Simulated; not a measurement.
YbSn (L1₀ or tetragonal B2, P4/mmm), a = 3.449 Å, b = 3.449 Å, c = 4.435 Å, α = 90.00°, β = 90.00°, γ = 90.00°.

Relaxed with r²SCAN.

Which orbitals make up the states near the Fermi level at the r²SCAN level (PAW)?

Within 0.5 eV of the Fermi level: Yb 4f 93 %. Projections are on Löwdin-orthogonalised atomic valence shells; empty p or d shells of many metals are not among them.

Tabulate the density of states.

States/eV per cell of 2 atoms, in 0.25 eV bins, energy from the Fermi level.

| E (eV) | total | Yb 4f | Yb 5d | Sn 5p |
|---|---|---|---|---|
| -7.85 | 0.69 | 0.00 | 0.21 | 0.07 |
| -7.60 | 0.90 | 0.00 | 0.28 | 0.07 |
| -7.35 | 0.85 | 0.00 | 0.27 | 0.07 |
| -7.10 | 0.55 | 0.00 | 0.18 | 0.05 |
| -6.85 | 0.43 | 0.00 | 0.14 | 0.04 |
| -6.60 | 0.35 | 0.00 | 0.11 | 0.04 |
| -6.35 | 0.29 | 0.00 | 0.09 | 0.03 |
| -6.10 | 0.24 | 0.00 | 0.08 | 0.02 |
| -5.85 | 0.15 | 0.00 | 0.05 | 0.01 |
| -5.60 | 0.08 | 0.00 | 0.02 | 0.01 |
| -5.35 | 0.05 | 0.00 | 0.01 | 0.01 |
| -5.10 | 0.08 | 0.00 | 0.02 | 0.03 |
| -4.85 | 0.13 | 0.00 | 0.03 | 0.06 |
| -4.60 | 0.24 | 0.00 | 0.07 | 0.13 |
| -4.35 | 0.33 | 0.00 | 0.09 | 0.18 |
| -4.10 | 0.44 | 0.00 | 0.11 | 0.24 |
| -3.85 | 0.55 | 0.00 | 0.13 | 0.32 |
| -3.60 | 0.71 | 0.01 | 0.15 | 0.43 |
| -3.35 | 1.02 | 0.01 | 0.21 | 0.65 |
| -3.10 | 1.23 | 0.02 | 0.31 | 0.74 |
| -2.85 | 1.14 | 0.02 | 0.33 | 0.66 |
| -2.60 | 1.36 | 0.03 | 0.45 | 0.76 |
| -2.35 | 1.48 | 0.04 | 0.45 | 0.86 |
| -2.10 | 1.37 | 0.06 | 0.40 | 0.81 |
| -1.85 | 1.20 | 0.07 | 0.36 | 0.67 |
| -1.60 | 1.23 | 0.11 | 0.39 | 0.65 |
| -1.35 | 1.39 | 0.19 | 0.46 | 0.66 |
| -1.10 | 1.23 | 0.33 | 0.32 | 0.49 |
| -0.85 | 1.41 | 0.80 | 0.18 | 0.36 |
| -0.60 | 12.82 | 12.29 | 0.18 | 0.27 |
| -0.35 | 41.14 | 40.27 | 0.42 | 0.36 |
| -0.10 | 1.48 | 0.84 | 0.25 | 0.29 |
| 0.15 | 1.18 | 0.35 | 0.34 | 0.36 |
| 0.40 | 1.21 | 0.18 | 0.48 | 0.40 |
| 0.65 | 1.19 | 0.09 | 0.60 | 0.35 |
| 0.90 | 1.31 | 0.05 | 0.77 | 0.32 |
| 1.15 | 1.44 | 0.03 | 0.97 | 0.30 |
| 1.40 | 1.65 | 0.02 | 1.17 | 0.32 |
| 1.65 | 0.64 | 0.01 | 0.37 | 0.15 |
| 1.90 | 1.43 | 0.02 | 0.85 | 0.32 |
| 2.15 | 1.96 | 0.02 | 1.18 | 0.42 |
| 2.40 | 1.77 | 0.01 | 1.10 | 0.37 |
| 2.65 | 1.67 | 0.01 | 1.02 | 0.41 |
| 2.90 | 1.61 | 0.01 | 0.97 | 0.42 |
| 3.15 | 1.79 | 0.01 | 1.14 | 0.32 |
| 3.40 | 2.16 | 0.01 | 1.30 | 0.35 |
| 3.65 | 2.11 | 0.01 | 1.27 | 0.26 |
| 3.90 | 1.84 | 0.00 | 1.18 | 0.17 |
| 4.15 | 1.51 | 0.00 | 1.03 | 0.11 |
| 4.40 | 1.63 | 0.00 | 1.10 | 0.13 |
| 4.65 | 1.61 | 0.00 | 1.04 | 0.15 |
| 4.90 | 1.43 | 0.00 | 0.94 | 0.14 |

The workflow started from an entry of the Crystallography Open Database (COD). Its standing as an ambient phase is unchecked. Symmetry was held in the r²SCAN relaxation; its stability against distortions is not shown here. The workflow began spin-polarised and lost its moments. The cell computed holds one Yb atom, so no antiferromagnetic order was within reach. The 4f shell is in the valence. No Hubbard U is applied, and semilocal functionals tend to put the filled 4f shell of divalent Yb too close to the Fermi level, so the large 4f share there belongs to this level of theory and is not a measured fact. Axis ratios of metals converge slowly with the k-mesh, so a and c are less sure than the volume. Scalar-relativistic: spin–orbit coupling is off; it would split the 4f peak into 4f₇/₂ and 4f₅/₂ parts.

Potentials: the later of the program's two PAW sets.
